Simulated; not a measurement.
Consider the following.

PbI2:
```yaml
crystal:
  lattice:
    - [4.46727, 0.00000, 0.00000]
    - [-2.23363, 3.86877, 0.00000]
    - [0.00000, 0.00000, 34.00055]
  atoms:
    - { symbol: Pb, position: [0.00000, 0.00000, 0.85300] }
    - { symbol: Pb, position: [0.33333, 0.66667, 0.45282] }
    - { symbol: Pb, position: [0.33333, 0.66667, 0.65249] }
    - { symbol: Pb, position: [0.33333, 0.66667, 0.25317] }
    - { symbol: Pb, position: [0.33333, 0.66667, 0.05350] }
    - { symbol: I, position: [0.66667, 0.33333, 0.10835] }
    - { symbol: I, position: [0.66667, 0.33333, 0.70730] }
    - { symbol: I, position: [0.00000, 0.00000, 0.19835] }
    - { symbol: I, position: [0.33333, 0.66667, 0.79818] }
    - { symbol: I, position: [0.66667, 0.33333, 0.50765] }
    - { symbol: I, position: [0.00000, 0.00000, 0.99869] }
    - { symbol: I, position: [0.66667, 0.33333, 0.30800] }
    - { symbol: I, position: [0.66667, 0.33333, 0.90783] }
    - { symbol: I, position: [0.00000, 0.00000, 0.39800] }
    - { symbol: I, position: [0.00000, 0.00000, 0.59766] }
```

This is the LDA-relaxed structure.

Problem. All from plane-wave PAW LDA, unless another level is named. Estimate the electron effective mass.

Solution. 0.21, 0.21, 0.95 mₑ (principal values).

Problem. Predict the formation energy from the elements (no fitted shifts).

Solution. -0.58 eV/atom.

Problem. Predict the HSE06 gap on the LDA cell.

Solution. 2.76 eV.

Problem. And the hole effective mass?

Solution. 0.48, 0.55, 0.55 mₑ (principal values).

Problem. Next, the weight of the valence-edge state by species (Voronoi cells)?

Solution. I 81 %, Pb 19 %.

Problem. And the weight of the conduction-edge state by species (Voronoi cells)?

Solution. Pb 59 %, I 41 %.

Space group P3m1. The workflow started from a Materials Project entry (that database holds measured and hypothetical structures alike); the Crystallography Open Database files this formula in space group No. 156, but the cells were not matched. It is not the phase usual at ambient conditions (space group No. 164). Symmetry was held in the LDA relaxation; whether a distortion lowers the energy is not shown. A crystal of weakly bound layers computed without a dispersion correction: the cell and the soft elastic constants depend strongly on that. The references are the lowest solids computed at this level, not always the standard phases. Scalar-relativistic: spin–orbit coupling is off unless named, which matters more the heavier the elements.

Potentials: the later of the program's two PAW sets.
